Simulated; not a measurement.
GeSe (GeS type, space group Pnma)

```xyz
8
Lattice="10.9665 0.0000 0.0000 0.0000 3.7980 0.0000 0.0000 0.0000 4.5463" Properties=species:S:1:pos:R:3 pbc="T T T"
Ge     1.3649     0.9495     0.5269
Ge     4.1183     2.8485     2.8001
Ge     9.6016     2.8485     4.0194
Ge     6.8482     0.9495     1.7463
Se     9.3406     0.9495     2.3224
Se     7.1092     2.8485     0.0492
Se     1.6259     2.8485     2.2239
Se     3.8574     0.9495     4.4971
```

The slice is a (100) plane (indices of the conventional cell) through the point (0.648, 0.750, 0.011) (fractional), spanned by u = [010] and v = [001] in vectors of this cell: u (3.80 Å) and v (4.55 Å, at 90° to u). It covers one period; positions are fractions (u, v).

Calculation: r2SCAN+rVV10 (plane waves to 500 eV, PAW, scalar-relativistic). k mesh 3×9×7. Near the nuclei the fields are pseudised (PAW); where an atom keeps semicore shells as valence, they peak there. GeSe was relaxed with its symmetry unable to fall.

Task: Predict the map of the electron localisation function (ELF) on the slice.

Result: 
```
|xxxx#@@@%#+-.  .-+#%@@@#xxx|
|xxx#%@@%%#=:.  .:=#%%@@%#xx|
|xx#%@@@%#*=:    :=*#%@@@%#x|
|%%@@@@@%#+-.    .-+#%@@@@@%|
|@@@@@@%%*=:      :=*%%@@@@@|
|@@@@@@%#+:.      .:+#%@@@@@|
|@@@@@%#+-.        .-+#%@@@@|
|@@@%%*+-.          .-+*%%@@|
|%%%#*=:.    ....    .:=*#%%|
|***=-:.  ..:----:..  .:-=**|
|=--:.   .:-=++++=-:.   .:--|
|...    .:=++****++=:.    ..|
|      .-=+++****+++=-.     |
|     .:=++++++++++++=:.    |
|    .:==++++++++++++==:.   |
|    .-==++==----==++==-.   |
|   .:-=====-:..:-=====-:.  |
|   .:-====-.xxxx.-====-:.  |
| ...:-===-:xxxxxx:-===-:...|
|::::--===-.xxxxxx.-===--:::|
|----=====-.xxxxxx.-=====---|
|++++++===-:.xxxx.:-===+++++|
|##****+==--:.xx.:--==+****#|
|#%%%##*+==--::::--==+*##%%%|
|%%%%%%%#+=--------=+#%%%%%%|
|%%@@@@%%*+=------=+*%%@@@@%|
|%%@@@@@%#*=--::--=*#%@@@@@%|
|##%@@@@@%#+=-::-=+#%@@@@@%#|
|xx*%@@@@%#+=-::-=+#%@@@@%*x|
|xxx*%@@@%#+=::::=+#%@@@%*xx|
|xxxx#@@@%#+-:..:-+#%@@@#xxx|
|xxxx#%@@%#+-.  .-+#%@@%#xxx|
```
Scale: ten equal steps from 0.03 (start of ' ') to 0.83 (end of '@'), in the order ' .:-=+*#%@'. Values: electron localisation function (ELF). The map has 27 points along u (one character each, u = 0 at the left) and 32 along v (v = 0 in the bottom row). Points within 0.5 Å of a nucleus are blanked (x), as the pseudised field means little there.
